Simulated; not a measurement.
## Electric field gradients in AlH12N3O15

The cell is an entry of the Crystallography Open Database (COD) whose atoms were relaxed with PBE, the cell held.

Space group C2/c (No. 15); a = 11.6190, b = 12.1130, c = 8.5230 Å, β = 95.50°.

```
site  Wyckoff  site symmetry       x       y       z
  Al       4c             -1  0.2500  0.2500  0.0000
  H3       8f              1  0.3804  0.1324  0.2028
  H7       8f              1  0.6351  0.7094  0.2422
 H11       8f              1  0.8892  0.9027  0.1136
 H15       8f              1  0.7863  0.9594  0.9988
 H19       8f              1  0.6944  0.8296  0.2686
 H23       8f              1  0.4585  0.1813  0.0666
 N27       4e              2  0.5000  0.5439  0.2500
 N29       8f              1  0.6402  0.8967  0.5190
 O33       8f              1  0.8264  0.8881  0.0271
 O37       8f              1  0.5793  0.8122  0.4877
 O41       8f              1  0.3809  0.1822  0.1096
 O45       8f              1  0.6315  0.0483  0.1426
 O49       8f              1  0.5822  0.5937  0.3248
 O53       8f              1  0.6825  0.7666  0.1941
 O57       8f              1  0.7117  0.9265  0.4235
 O61       4e              2  0.5000  0.4379  0.2500
```

One atom of each set is listed; the run and its k-mesh use a cell of 62 atoms with edges of 8.39, 8.39, 8.52 Å.

Level of theory: DFT, r2SCAN, plane waves and PAW, scalar-relativistic, 500 eV cutoff, Γ-centred 3×3×3 k-points, Fermi–Dirac smearing 0.02 eV.

Conventions: |V_zz| ≥ |V_yy| ≥ |V_xx|, η = (V_xx − V_yy)/V_zz, C_Q = eQV_zz/h. ν_Q = 3|C_Q|/[2I(2I − 1)].

27Al: I = 5/2, Q = 146.6 mb; ²H: I = 1, Q = 2.858 mb; 14N: I = 1, Q = 20.44 mb; 17O: I = 5/2, Q = -25.58 mb. Q values from Pyykkö, Mol. Phys. 116, 1328 (2018).

```tsv
site	atoms	first shell	C_Q (MHz)	η	ν_Q (MHz)
Al	2	6 O at 1.89–1.91 Å	1.10	0.27	0.165
H3	4	1 O at 1.00 Å; also 1 O at 1.68 Å	0.196	0.16	0.294
H7	4	1 O at 1.00 Å; also 1 O at 1.71 Å	0.200	0.15	0.300
H11	4	1 O at 1.00 Å; also 1 O at 1.70 Å	0.186	0.17	0.279
H15	4	1 O at 1.00 Å; also 1 O at 1.72 Å	0.193	0.15	0.289
H19	4	1 O at 0.99 Å; also 1 O at 1.76 Å	0.204	0.17	0.305
H23	4	1 O at 1.01 Å; also 1 O at 1.61 Å	0.175	0.21	0.262
N27	2	3 O at 1.25–1.28 Å	-0.240	0.65	0.360
N29	4	3 O at 1.26–1.27 Å	-0.195	0.34	0.293
O33	4	2 H at 1.00 Å, 1 Al at 1.90 Å	8.64	0.53	1.30
O37	4	1 N at 1.26 Å; also 1 H at 1.61 Å	-13.4	0.78	2.00
O41	4	2 H at 1.00–1.01 Å, 1 Al at 1.89 Å	9.01	0.51	1.35
O45	4	1 N at 1.26 Å; also 1 H at 1.68 Å	-13.4	0.82	2.02
O49	4	1 N at 1.25 Å; also 1 H at 1.71 Å	-13.3	0.86	2.00
O53	4	2 H at 0.99–1.00 Å, 1 Al at 1.91 Å	9.26	0.51	1.39
O57	4	1 N at 1.27 Å; also 2 H at 1.72–1.76 Å	-13.4	0.60	2.02
O61	2	1 N at 1.28 Å; also 2 H at 1.70 Å	-13.7	0.52	2.05
```

At H3, H7, H11, H15, H19 and H23 V_zz points along its bond to O (within 2°) in each case. At O57 and O61 V_zz points along its bond to N (within 1°) in each case.

The largest force is 0.7 eV/Å, so the atoms aren't at the calculated equilibrium and relaxing them would move these values. With these PAW files V_zz is typically within 2 to 3 % of all-electron values, but misses above 10 % occur on Al. The lattice is static: at room temperature water may turn and average the couplings of its hydrogen. The entry's hydrogen positions were far off; the other atoms hardly move on relaxation.

The run behind this (62 atoms in its input) took 4.6 min of wall time on one thread of Arm Neoverse V2. Command: `dft run input.yaml --threads 1 --pin off --max-ram 3072MiB --backend cpu --events-out ev --progress --plain --runs-dir out`. The host was shared, and the program was a development build.
